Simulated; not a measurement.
WC (rock salt), relaxed and computed with several functionals (plane waves, PAW).

```tsv
functional	a (Å)	ΔH_f (eV/atom)	B₀ by P(V) fit (GPa)	K_Hill (GPa)	G_Hill (GPa)	highest Γ mode, no LO–TO term (cm⁻¹)	Θ_D (K)
LDA	4.323	0.20	405	406	187	425	524
PBEsol	?	?	?	?	?	?	?
r²SCAN	4.365	0.31	382	382	180	372	517
```

Question: Complete the blanks.

Answer: 
- PBEsol, a (Å): 4.346
- PBEsol, ΔH_f (eV/atom): 0.21
- PBEsol, B₀ by P(V) fit (GPa): 390
- PBEsol, K_Hill (GPa): 390
- PBEsol, G_Hill (GPa): 181
- PBEsol, highest Γ mode, no LO–TO term (cm⁻¹): 416
- PBEsol, Θ_D (K): 517

Not the usual ambient phase: WC, rock salt. All cells were relaxed under the symmetry of their starts (and spin orders); stability against distortions was not tested throughout. Rows with no word on spin ran without spin polarisation. Scalar-relativistic: spin–orbit coupling is off unless named, which matters more the heavier the elements.

Potentials: the earlier of the program's two PAW sets. The files were generated under PBE; for other functionals the program regenerates the frozen cores, and for LDA and PBEsol the local potential too.

The program is a plane-wave DFT code.

Formation energies count from the lowest solids of the elements computed at the same level, not from gases.
